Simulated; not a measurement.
Data sheet: HfO$_{2}$ (DFT)

HfO2:
```xyz
12
Lattice="5.5270 0.0000 0.0000 0.0000 3.2938 0.0000 0.0000 0.0000 6.4530" Properties=species:S:1:pos:R:3 pbc="T T T"
Hf     4.1628     0.8234     0.7182
Hf     1.3642     2.4703     5.7348
Hf     4.1277     2.4703     3.9447
Hf     1.3993     0.8234     2.5083
O      5.3965     2.4703     2.1904
O      0.1305     0.8234     4.2626
O      2.8940     0.8234     5.4169
O      2.6330     2.4703     1.0361
O      4.7513     2.4703     5.9719
O      0.7757     0.8234     0.4811
O      3.5392     0.8234     2.7454
O      1.9878     2.4703     3.7076
```

Space group Pnma (No. 62); conventional cell a = 5.527 Å, b = 3.294 Å, c = 6.453 Å, α = β = γ = 90.00°.

Method: PBEsol in a plane-wave PAW code. Geometry: relaxed at this level of theory. Other levels are named where they apply.

**Cell and energy**

* **Volume per atom**: 9.79 Å³
* **Density**: 11.90 g/cm³
* **Formation energy from the elements (no fitted shifts)**: -331 kJ/mol-atom

**Electronic structure**

* **Band gap**: 3.29 eV (direct)
* **Valence-band maximum**: at Γ
* **Conduction-band minimum**: at Γ
* **Electron effective mass**: 0.59, 0.68, 2.2 mₑ (principal values)
* **Electron effective mass with spin–orbit coupling**: 0.60, 0.68, 2.2 mₑ (principal values)
* **Hole effective mass**: 0.46, 1.4, 3.2 mₑ (principal values)
* **Hole effective mass with spin–orbit coupling**: 0.57, 0.84, 2.3 mₑ (principal values)
* **HSE06 gap on the PBEsol cell**: 4.92 eV
* **Gap with spin–orbit coupling**: 3.24 eV

**Mechanics**

* **Bulk modulus (Birch–Murnaghan fit)**: 235 GPa
* **Pressure derivative B′**: 7.4
* **Elastic constants (relaxed ions, GPa)**: C11 = 479, C22 = 365, C33 = 428, C12 = 168, C13 = 196, C23 = 159, C44 = 59.1, C55 = 101, C66 = 140
* **Mechanical stability**: stable (all eigenvalues of C positive)
* **Hill bulk and shear moduli**: 255 and 105 GPa
* **Young's modulus**: 277 GPa
* **Poisson's ratio**: 0.32
* **Debye temperature from the elastic constants**: 463 K

**Dielectric response**

- Electronic dielectric constant ε∞ (DFPT): 5.83 (xx), 5.70 (yy), 5.81 (zz)
- Static dielectric constant ε0 (ions relaxed, cell fixed): 26.3 (xx), 25.0 (yy), 26.1 (zz)
- Born charges (a third of the trace): Hf +5.00, O -2.52 to -2.48 e

**Phonons**

* **Highest zone-centre frequency (without LO–TO term)**: 690 cm^-1
* **Zone-centre stability**: no imaginary mode at Γ

The workflow started from a Materials Project entry (that database holds measured and hypothetical structures alike); the Crystallography Open Database copy checked does not list it. It is not the phase usual at ambient conditions (space group No. 14, 29). The cell was relaxed with PBEsol under the symmetry of its start. No spin polarisation was allowed. The references are the lowest solids computed at this level, not always the standard phases (solids in place of the gases). Scalar-relativistic: spin–orbit coupling is off unless named, which matters more the heavier the elements.

Potentials: the later of the program's two PAW sets.
